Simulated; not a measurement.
# Two-dimensional Hf2F2N, first-principles data

Hf2F2N:
```xyz
5
Lattice="3.2658 0.0000 0.0000 -1.6329 2.8283 0.0000 0.0000 0.0000 36.0000" Properties=species:S:1:pos:R:3 pbc="T T F"
F      0.0000     1.8855    15.5148
Hf     1.6329     0.9428    16.8559
N      0.0000     0.0000    18.0000
Hf     0.0000     1.8855    19.1441
F      1.6329     0.9428    20.4852
```
The layer is periodic in x and y and isolated along z.

Method: the unnamed program at the PBE level (PAW). Lattice and atoms are relaxed at this level; other levels are named.

Structure:

```yaml
In-plane lattice: a = 3.266 Å
distance_between_the_outermost_nuclei: 4.97 Å
```

Electronic structure:

```yaml
electronic_character: metallic
work_function: 3.23 eV
Gap with spin–orbit coupling: none
```

Phonons:

```yaml
highest_zone_centre_frequency: 617 cm^-1
Dynamical stability at Γ: no clearly imaginary mode
```

Space group P-3m1 (M2XT2 MXene (fcc sites)-type). The layer was typed in or built on a layer type; whether it exists free-standing was not checked. The cell was relaxed with PBE under the symmetry of its start. The workflow began spin-polarised and lost its moments. As this level gives no gap, phonon frequencies hold no LO–TO term and depend on the k-mesh and smearing (Fermi–Dirac, 0.1 eV here). Scalar-relativistic: spin–orbit coupling is off unless named, which matters more the heavier the elements.

Potentials: the later of the program's two PAW sets.
